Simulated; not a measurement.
## Mg started on an O site next to O started in the widest void in cubic perovskite SrTiO3, 41 atoms, charge +2

Level of theory: DFT, PBEsol, PAW, plane waves.

Command:

```sh
dft run in.yaml --threads 2 --pin off --max-ram 19000MiB --runs-dir r --events-out ev --progress --plain --backend cuda --devices 0, --max-vram 18GiB
```

The input less its lattice and atoms:

```yaml
crystal:
  symmetry: { detect: false }
kpoints:
  mp_grid: { grid: [1, 1, 1], shift: [0.25, 0.25, 0.25] }
hamiltonian:
  xc: pbesol
total_charge: 2
scf:
  occupations: { method: fermi_dirac, width: 0.01 }
relax:
  f_tol: 0.03
  max_steps: 80
  escape_saddle: false
  adjacent_minimum: "off"
output:
  forces: true
  eigenvalues: true
  populations: true
  charged_corrections: { epsilon: 300 }
```

Start:

```
Sr Ti O Mg
1.0
     7.78282    0.00000    0.00000
     0.00000    7.78282    0.00000
     0.00000    0.00000    7.78282
Sr Ti O Mg
8 8 24 1
Cartesian
  0.0002 0.0034 7.7760
  0.0277 7.7796 3.8918
  0.0245 3.8872 7.7455
  0.0075 3.8686 3.8760
  3.8641 7.7740 0.0176
  3.8928 0.0329 3.8686
  3.8649 3.8803 7.7606
  3.8905 3.8898 3.8832
  1.9279 1.9756 1.9524
  1.9230 1.9706 5.8406
  1.9558 5.8716 1.9367
  1.8844 5.7964 5.8536
  5.8038 1.9607 1.9162
  5.8442 1.9365 5.8552
  5.8702 5.8253 1.9380
  5.8576 5.8584 5.8133
  1.9332 1.9602 7.7774
  1.9390 5.8395 7.7297
  1.9771 5.8412 3.8684
  5.8320 1.9551 0.0352
  5.8491 1.9491 3.8859
  5.8360 5.8311 0.0100
  5.8304 5.8862 3.8655
  7.7341 1.9240 1.9040
  7.7529 1.9462 5.8046
  7.7673 5.8408 1.9468
  0.0014 5.8194 5.8759
  3.8824 1.9594 1.9546
  3.8884 1.9558 5.8260
  3.8773 5.8471 1.9225
  3.8878 5.8543 5.8312
  1.9503 0.0048 1.9488
  1.9273 7.7740 5.8347
  1.9528 3.9107 1.9307
  1.9429 3.9087 5.8468
  5.8152 7.7613 1.9354
  5.8340 7.7534 5.8756
  5.8665 3.9081 1.9609
  5.8596 3.8958 5.8405
  1.9826 3.8351 3.8967
  1.9475 1.9355 3.9125
```

Steps:

```csv
step,energy less the first (eV),largest force component (eV/Å)
start,0.000,12.982
1,-7.392,5.956
2,-10.826,4.013
3,-13.067,3.423
4,-14.951,2.629
5,-16.596,2.168
6,-17.496,1.509
7,-18.012,1.438
8,-18.336,1.260
9,-18.603,0.394
10,-18.823,0.203
11,-18.873,0.165
12,-18.886,0.293
13,-18.914,0.047
14,-18.915,0.063
15,-18.917,0.025
```

A structure on the way, about -18.34 eV from the start:

```xyz
41
Lattice="7.7828 0.0000 0.0000 0.0000 7.7828 0.0000 0.0000 0.0000 7.7828" Properties=species:S:1:pos:R:3 pbc="T T T"
Sr    7.7732    0.0955    0.0055
Sr    7.3100    7.6071    3.8958
Sr    7.7469    3.9946    7.7805
Sr    7.7467    3.9486    3.8941
Sr    3.8989    0.0960    0.0000
Sr    4.3083    7.6210    3.8972
Sr    3.9366    3.9899    7.7805
Sr    3.9350    3.9504    3.8889
Ti    1.9497    2.2314    1.8374
Ti    1.9611    2.2058    5.9384
Ti    1.9616    5.9990    1.9454
Ti    1.9360    5.9828    5.8742
Ti    5.8391    1.9841    1.9281
Ti    5.8539    1.9836    5.8410
Ti    5.8502    5.8087    1.8824
Ti    5.8283    5.8081    5.8970
O     1.9351    1.9469    7.7702
O     1.9247    6.1625    7.7694
O     1.9512    5.9440    3.8764
O     5.8491    2.0056    7.7792
O     5.8272    1.9184    3.8877
O     5.8451    5.8188    7.7806
O     5.8158    5.8203    3.8909
O     0.0158    2.0277    1.9498
O     0.0159    1.9931    5.8053
O     7.7677    5.9130    1.9552
O     7.7713    5.9303    5.8163
O     3.8752    2.0358    1.9323
O     3.8747    2.0506    5.8336
O     3.8909    5.9124    1.9218
O     3.8948    5.8888    5.8452
O     1.9474    0.1504    2.0634
O     1.9746    0.1517    5.6843
O     1.9376    4.0521    1.7037
O     1.9218    4.0473    6.0581
O     5.8253    0.0308    1.9184
O     5.8155    0.0259    5.8681
O     5.8343    3.9299    1.9616
O     5.8570    3.9241    5.8210
O     1.9530    2.4526    3.8751
Mg    1.8979    0.6197    3.8746
```

End:

```xyz
41
Lattice="7.7828 0.0000 0.0000 0.0000 7.7828 0.0000 0.0000 0.0000 7.7828" Properties=species:S:1:pos:R:3 pbc="T T T"
Sr    0.0230    0.1108    7.7589
Sr    7.2217    0.1487    3.8127
Sr    0.0188    3.9868    0.0403
Sr    0.0366    4.0105    3.9078
Sr    3.9645    0.1155    7.7451
Sr    4.2570    0.1692    3.7620
Sr    3.9382    3.9767    0.0371
Sr    3.9453    4.0087    3.9208
Ti    1.9798    2.0739    1.9464
Ti    2.0073    2.0893    5.9145
Ti    2.0086    5.9048    1.9327
Ti    2.0339    5.8621    5.9387
Ti    5.8666    2.1279    1.8828
Ti    5.8985    2.1121    5.8546
Ti    5.8874    5.9156    1.8952
Ti    5.9161    5.9465    5.8477
O     1.8819    1.9991    0.0189
O     1.7571    5.9254    0.0163
O     2.1392    5.9164    3.9087
O     5.8478    2.0728    7.7495
O     5.7673    2.0688    3.8492
O     5.9927    5.9241    7.7447
O     5.6671    5.9555    3.8499
O     7.7461    2.1231    1.9592
O     7.7608    1.8347    5.7699
O     7.7454    5.8315    2.0770
O     7.7828    6.1436    5.6163
O     3.8554    1.9404    1.8838
O     3.8728    2.2384    5.8743
O     3.8570    6.0089    1.7451
O     3.8810    5.7087    6.0021
O     1.7859    0.0664    2.0791
O     2.1682    0.0734    5.8855
O     2.0015    3.9684    1.9812
O     1.7371    3.9709    5.8616
O     5.8528    0.1000    1.8742
O     5.6529    0.0947    5.7902
O     5.7009    3.9965    1.8979
O     6.0263    3.9952    5.7910
O     1.9656    1.9563    3.9167
Mg    1.8229    0.0210    4.0235
```

Self-consistency was reached.

Time: 35 s of wall time on one NVIDIA H100 with 2 processor threads, on a host shared with other runs; peak host memory 1.3 GiB.

Question: How much energy did the relaxation gain, and which atom moved most?

Answer: 18.92 eV in 15 steps, from a start with small random displacements (neighbours that lie too close to an added atom are first pushed off) (the gain also holds any tilting of the ideal host); atom 41 (Mg) moved 1.92 Å, the median atom 0.18 Å (drift of the whole cell removed).

The one k point has no symmetry partners, which can distort the end along one axis.
